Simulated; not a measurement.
LiNbSe₂:
```yaml
crystal:
  lattice:
    - [3.47443, 0.00000, 0.00000]
    - [-1.73721, 3.00894, 0.00000]
    - [0.00000, 0.00000, 13.24562]
  atoms:
    - { symbol: Se, position: [0.33333, 0.66667, 0.62428] }
    - { symbol: Nb, position: [0.00000, 0.00000, 0.75000] }
    - { symbol: Se, position: [0.33333, 0.66667, 0.87572] }
    - { symbol: Li, position: [0.00000, 0.00000, 0.00000] }
    - { symbol: Se, position: [0.66667, 0.33333, 0.12428] }
    - { symbol: Nb, position: [0.00000, 0.00000, 0.25000] }
    - { symbol: Se, position: [0.66667, 0.33333, 0.37572] }
    - { symbol: Li, position: [0.00000, 0.00000, 0.50000] }
```

Cartesian axes are those of the cell as given.

**Question.** Give the high-frequency dielectric tensor and the Born effective charge tensors of the independent atoms from DFPT, the unnamed program at the PBE+D3(BJ) level (PAW).

**Answer.** 
ε∞:
```
15.9  0.00  0.00
0.00  15.9  0.00
0.00  0.00  8.73
```
Z* of atom 1 (Se), rows: field, columns: displacement, in e:
```
-0.15   0.00   0.00
 0.00  -0.15   0.00
 0.00   0.00  -1.01
```
Z* of atom 2 (Nb), rows: field, columns: displacement, in e:
```
-0.74   0.00   0.00
 0.00  -0.74   0.00
 0.00   0.00  -0.15
```
Z* of atom 4 (Li), rows: field, columns: displacement, in e:
```
1.04  0.00  0.00
0.00  1.04  0.00
0.00  0.00  2.17
```

Static charges for comparison (Bader): Se1 -1.05, Nb2 +1.24, Li4 +0.87 e. Born charges measure polarisation by displacement and can exceed these by far.

Space group P6_3/mmc. A made-up cell: these elements were put on the sites of a structure type; the Crystallography Open Database copy checked does not list it. Whether it is the stable phase at ambient conditions was not checked. The PBE+D3(BJ) relaxation kept the symmetry of its start; its stability against distortions is not shown here. No spin polarisation was allowed. Spin–orbit coupling is left out wherever it is not named.

Potentials: the later of the program's two PAW sets.
